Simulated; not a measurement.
## Band structure of CmIr2

```yaml
crystal:
  lattice:
    - [0.00000, 3.78050, 3.78050]
    - [3.78050, 0.00000, 3.78050]
    - [3.78050, 3.78050, 0.00000]
  atoms:
    - { symbol: Cm, position: [0.50000, 0.50000, 0.50000] }
    - { symbol: Cm, position: [0.75000, 0.75000, 0.75000] }
    - { symbol: Ir, position: [0.12500, 0.12500, 0.12500] }
    - { symbol: Ir, position: [0.62500, 0.12500, 0.12500] }
    - { symbol: Ir, position: [0.12500, 0.12500, 0.62500] }
    - { symbol: Ir, position: [0.12500, 0.62500, 0.12500] }
```

Atom numbers follow the list: Cm1, Cm2, Ir3, Ir4, Ir5, Ir6.

Conventional cell: a = 7.561 Å, b = 7.561 Å, c = 7.561 Å, α = 90.00°, β = 90.00°, γ = 90.00°. Around Cm (atom 1) lie 12 Ir at 3.13 Å and 4 Cm at 3.27 Å. Ir (atom 3) is surrounded by 6 Ir at 2.67 Å.

The geometry is COD entry 1524325, unchecked; take it as a test cell.

Semilocal functionals without a Hubbard term describe localised f shells poorly; where the shell is localised, the real material differs.

Runs of this kind can end on a higher state of the open shell or of the magnetic order, so this needn't be the ground state of the method.

No spin–orbit coupling, which matters for the heavy atoms here.

Computed with DFT, PBE, all-electron LAPW, scalar-relativistic.

Settings: a Γ-centred 8×8×8 k mesh, Fermi–Dirac smearing of 0.03 eV, basis error target 1 meV/atom, spin-polarised from start moments Cm1 7, Cm2 7 μB, ending with a cell moment of 13.97 μB.

Points in fractions of the reciprocal vectors of this cell: Γ (0, 0, 0), X (0.5, 0, 0.5), U (0.625, 0.25, 0.625), K (0.375, 0.375, 0.75), L (0.5, 0.5, 0.5), W (0.5, 0.25, 0.75). The path joins them by straight lines in the order Γ–X–U–K–Γ–L–W–X; legs that retrace an earlier one aren't tabulated. Energies are in eV from the Fermi level.

(1) Is there a gap?

(2) List the levels between -20 and 10 eV at the symmetry points.

Answers

(1) none: bands cross the Fermi level, a metal.

(2) 
Γ spin-up: -9.06, -6.54, -5.92 (×3), -4.35 (×2), -3.67 (×3), -2.76, -2.67 (×3), -2.56 (×3), -2.36 (×3), -2.35 (×3), -2.34, -1.09 (×2), -0.84 (×3), -0.65 (×2), -0.47 (×3), 0.31 (×3), 1.24, 2.27 (×3), 3.11 (×3), 7.03 (×2), 7.39, 8.63, 8.71 (×3)
Γ spin-down: -19.09 (×3), -18.32 (×3), -8.92, -6.32, -5.82 (×3), -4.33 (×2), -3.48 (×3), -1.06 (×3), -0.78 (×3), -0.59 (×2), -0.41 (×2), 0.51, 0.79 (×3), 0.93, 0.98 (×3), 1.52 (×3), 1.62 (×3), 1.86 (×3), 2.27 (×3), 2.33, 4.14 (×3), 8.44 (×3), 9.16 (×3), 9.55
X spin-up: -6.28 (×2), -4.48 (×2), -4.17 (×2), -4.15 (×2), -3.37 (×2), -3.37 (×2), -3.33 (×2), -3.29 (×2), -2.90 (×2), -2.46 (×2), -2.28 (×2), -2.19 (×2), -2.18 (×2), -2.09 (×2), -1.81 (×2), -1.67 (×2), -0.52 (×2), -0.49 (×2), 0.64 (×2), 2.81 (×2), 3.96 (×2), 4.13 (×2), 5.64 (×2), 6.12 (×2), 7.93 (×2)
X spin-down: -19.24 (×2), -18.74 (×2), -18.14 (×2), -6.17 (×2), -4.27 (×2), -3.99 (×2), -3.90 (×2), -3.17 (×2), -2.98 (×2), -2.87 (×2), -2.65 (×2), -2.13 (×2), -0.67 (×2), -0.50 (×2), 0.59 (×2), 1.20 (×2), 1.28 (×2), 1.30 (×2), 1.41 (×2), 1.58 (×2), 1.73 (×2), 2.14 (×2), 3.90 (×2), 4.46 (×2), 4.96 (×2), 6.85 (×2), 7.27 (×2), 8.89 (×2)
U spin-up: -6.50, -5.74, -4.93, -4.63, -4.61, -4.31, -4.21, -3.97, -3.95, -3.77, -3.55, -3.31, -3.11, -3.10, -2.95, -2.92, -2.78, -2.69, -2.52, -2.48, -2.45, -2.38, -2.26, -2.25, -2.09 (×2), -2.04, -1.96, -1.85, -1.47, -1.44, -1.31, -0.95, -0.87, -0.22, 0.13, 0.86, 1.21, 2.36, 2.67, 3.22, 3.48, 3.77, 4.59, 5.33, 5.49, 5.99, 6.64, 7.89, 8.55, 9.94
U spin-down: -19.30, -19.21, -18.82, -18.62, -18.17, -18.11, -6.41, -5.60, -4.72, -4.49, -4.28, -4.06, -4.03, -3.82, -3.78, -3.45, -3.14, -2.95, -2.73, -2.69, -2.09, -1.97 (×2), -1.45, -1.21, -1.11, -0.37, 0.05, 0.76, 0.79, 1.18 (×2), 1.21, 1.30, 1.37, 1.41, 1.50, 1.52, 1.63, 1.67, 1.69, 1.74, 1.82, 2.39, 3.31, 3.69, 4.16, 4.25, 4.53, 5.58, 6.42, 6.55, 7.21, 7.89, 8.41, 9.74
K spin-up: -6.50, -5.74, -4.93, -4.63, -4.61, -4.31, -4.21, -3.97, -3.95, -3.77, -3.55, -3.31, -3.11, -3.10, -2.95, -2.92, -2.78, -2.69, -2.52, -2.48, -2.45, -2.38, -2.26, -2.25, -2.09 (×2), -2.04, -1.96, -1.85, -1.47, -1.44, -1.31, -0.95, -0.87, -0.22, 0.13, 0.86, 1.21, 2.36, 2.67, 3.22, 3.48, 3.77, 4.59, 5.33, 5.49, 5.99, 6.64, 7.89, 8.55, 9.94
K spin-down: -19.30, -19.21, -18.82, -18.62, -18.17, -18.11, -6.41, -5.60, -4.72, -4.49, -4.28, -4.06, -4.03, -3.82, -3.78, -3.45, -3.14, -2.95, -2.73, -2.69, -2.09, -1.97 (×2), -1.45, -1.21, -1.11, -0.37, 0.05, 0.76, 0.79, 1.18 (×2), 1.21, 1.30, 1.37, 1.41, 1.50, 1.52, 1.63, 1.67, 1.69, 1.74, 1.82, 2.39, 3.31, 3.69, 4.16, 4.25, 4.53, 5.58, 6.42, 6.55, 7.21, 7.89, 8.41, 9.74
L spin-up: -7.35, -5.45, -5.29 (×3), -4.42, -3.83 (×2), -3.58, -3.29 (×2), -3.24, -3.16 (×2), -2.90, -2.74 (×2), -2.72, -2.47, -2.35 (×2), -2.29 (×2), -2.27, -2.23, -2.16, -2.14 (×2), -2.07 (×2), -0.66 (×2), -0.40, -0.15 (×2), 1.13 (×2), 1.48, 2.16 (×2), 2.27, 3.25 (×2), 3.43, 6.15, 6.87 (×2), 7.79 (×2), 9.22 (×2), 9.46, 9.81
L spin-down: -19.16, -19.14 (×2), -18.31, -18.24 (×2), -7.27, -5.15 (×2), -5.09, -5.05, -4.23, -3.56 (×2), -3.22, -3.14, -3.01 (×2), -2.96 (×2), -2.13 (×2), -1.11, -0.89 (×2), -0.29 (×2), 0.20, 0.59 (×2), 1.10, 1.30, 1.41 (×2), 1.46 (×2), 1.54, 1.65, 1.66, 1.85 (×2), 2.27, 2.41 (×2), 2.83, 3.27 (×2), 3.67 (×2), 4.67, 7.39, 8.13 (×2), 8.82 (×2), 9.69 (×2), 9.95
W spin-up: -6.08 (×2), -4.84 (×2), -4.46 (×2), -4.18 (×2), -3.62 (×2), -3.36 (×2), -3.19 (×2), -3.13 (×2), -2.64 (×2), -2.55 (×2), -2.48 (×2), -2.19 (×2), -2.13 (×2), -1.84 (×2), -1.72 (×2), -1.47 (×2), -0.97 (×2), 0.14 (×2), 1.06 (×2), 2.73 (×2), 2.74 (×2), 4.66 (×2), 5.45 (×2), 5.82 (×2), 8.34 (×2), 9.83 (×2)
W spin-down: -19.27 (×2), -18.71 (×2), -18.13 (×2), -5.97 (×2), -4.63 (×2), -4.23 (×2), -3.98 (×2), -3.32 (×2), -3.12 (×2), -2.61 (×2), -2.54 (×2), -1.34 (×2), -1.30 (×2), -0.12 (×2), 0.82 (×2), 1.18 (×2), 1.18 (×2), 1.45 (×2), 1.65 (×2), 1.68 (×2), 1.71 (×2), 1.88 (×2), 3.57 (×2), 3.88 (×2), 5.52 (×2), 6.57 (×2), 7.03 (×2), 8.89 (×2)

The run behind this (6 atoms in its input) took 7.1 min on 2 threads (processor not recorded). The program was a development build.
